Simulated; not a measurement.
Given:

NaFeO2:
```
CELL_PARAMETERS angstrom
      5.41513     0.00000     0.00000
      0.00000     5.69319     0.00000
     -0.00002     0.00000     7.13162
ATOMIC_POSITIONS crystal
  Na 0.52985 0.17559 0.12706
  Na 0.47015 0.67559 0.87294
  Na 0.02985 0.32442 0.37294
  Na 0.97015 0.82442 0.62706
  Fe 0.05826 0.31757 0.87720
  Fe 0.94174 0.81757 0.12280
  Fe 0.55826 0.18245 0.62280
  Fe 0.44174 0.68245 0.37720
  O  0.88801 0.22714 0.66779
  O  0.11199 0.72714 0.33221
  O  0.61198 0.77287 0.16779
  O  0.38802 0.27287 0.83221
  O  0.52986 0.85283 0.59226
  O  0.47014 0.35283 0.40774
  O  0.02986 0.64718 0.90774
  O  0.97014 0.14718 0.09226
```
The run is spin-polarised.

This is the PBEsol-relaxed structure.

**Question.** All from DFT-PBEsol with PAW potentials, unless another level is named. Give the magnetic order.

**Answer.** antiferromagnetic.

**Question.** And the Bader charges?

**Answer.** Na +0.86, Fe +1.54, O -1.24 to -1.17 e.

Space group P2_12_12_1. The workflow started from a Materials Project entry (that database holds measured and hypothetical structures alike); the Crystallography Open Database copy checked does not list it. COD files the formula under space group No. 33, so this cell is another polymorph or a model. Its standing as an ambient phase is unchecked. The cell was relaxed with PBEsol under the symmetry of its start, as lowered by the spin order; whether a distortion lowers the energy is not shown. Magnetic state: antiferromagnetic, chosen from 3 collinear starts compared on coarse meshes (ties went to the first, and starts can fall back to one state), not a proven ground state. The program gave a warning on the electronic state, which may not be the lowest. No Hubbard U is applied.

Potentials: the later of the program's two PAW sets.
